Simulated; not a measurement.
An input:

Input:
```yaml
crystal:
  lattice:
    - [4.4979325781, 0.0, 0.0]
    - [0.0, 4.4979325781, 0.0]
    - [0.0, 0.0, 6.3582771169]
  atoms:
    - { symbol: Al, position: [0.0, 0.0, 0.0] }
    - { symbol: In, position: [0.5, 0.5, 0.5] }
    - { symbol: Sb, position: [0.0, 0.5, 0.233181844] }
    - { symbol: Sb, position: [0.5, 0.0, 0.766818156] }
kpoints:
  mp_grid: { grid: [6, 6, 5] }
  band_path:
    path:
      - [[0.0, 0.0, 0.0], [0.0, 0.5, 0.0], [0.5, 0.5, 0.0], [0.0, 0.0, 0.0], [0.0, 0.0, 0.5], [0.0, 0.5, 0.5], [0.5, 0.5, 0.5], [0.0, 0.0, 0.5]]  # Γ-X-M-Γ-Z-R-A-Z
      - [[0.0, 0.5, 0.0], [0.0, 0.5, 0.5]]  # X-R
      - [[0.5, 0.5, 0.0], [0.5, 0.5, 0.5]]  # M-A
      - [VBM, CBM]
    npoints: 12
hamiltonian:
  xc: r2scan
  pseudopotentials: { kind: paw }
scf:
  n_extra_bands: 8
  convergence: { dr2_threshold: 0.0000000001 }
  occupations: { method: fixed }
checkpoint: { write: static.run }
output:
  forces: true
  stress: true
  eigenvalues: true
  cutoff_correction: 700 eV
  dos:
    e_range: [-15.0, 12.0]
    de: 0.05
    nscf_kmesh: { grid: [9, 9, 7] }
    projected: { site_lists: { cell: [Al, In, Sb] } }
```

Question: How many symmetry operations and irreducible k-points will the run report?

Answer: 8 operations, 30 of 180 k-points.

Question: With a cutoff of 500 eV, how many plane waves at Γ?

Answer: 3299.

It took roughly 120 core-seconds on shared server cores.

Space group P-4m2. The workflow started from a Materials Project entry (that database holds measured and hypothetical structures alike); the Crystallography Open Database copy checked does not list it. With Al and In taken as one species the cell is close to the higher symmetry F-43m, so it may be an ordered model of a mixed-site phase. Its standing as an ambient phase is unchecked. The cell was relaxed with r²SCAN under the symmetry of its start; its stability against distortions is not shown here. Scalar-relativistic: spin–orbit coupling is off unless named, which matters more the heavier the elements.

Potentials: the later of the program's two PAW sets.

The program is a plane-wave DFT code.
